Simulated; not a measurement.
InSb (zinc blende, F-43m) at seven volumes, LDA (plane waves, PAW), scaled uniformly. One row is withheld.

```csv
V (Å³/atom),P (GPa)
30.522,5.49
31.528,3.34
32.535,1.53
33.541,0.00
34.547,-1.28
35.553,-2.35
36.560,?
```

**Question.** Fit the shown pressures and predict the withheld one.

**Answer.** P = (3/2)B₀(x^(7/2) − x^(5/2))[1 + (3/4)(B′ − 4)(x − 1)] with x = (V₀/V)^(2/3). Least squares on the six rows gives V₀ = 33.544 Å³/atom, B₀ = 46.5 GPa, B′ = 4.75. At V = 36.560, x = 0.9442 and P = -3.26 GPa. The run itself gave -3.25 GPa.

Symmetry was held in the LDA relaxation; of distortions, only those at the zone centre were tested. Scalar-relativistic: spin–orbit coupling is off unless named, which matters more the heavier the elements.

Potentials: the earlier of the program's two PAW sets. The files were generated under PBE; for other functionals the program regenerates the frozen cores, and for LDA and PBEsol the local potential too.
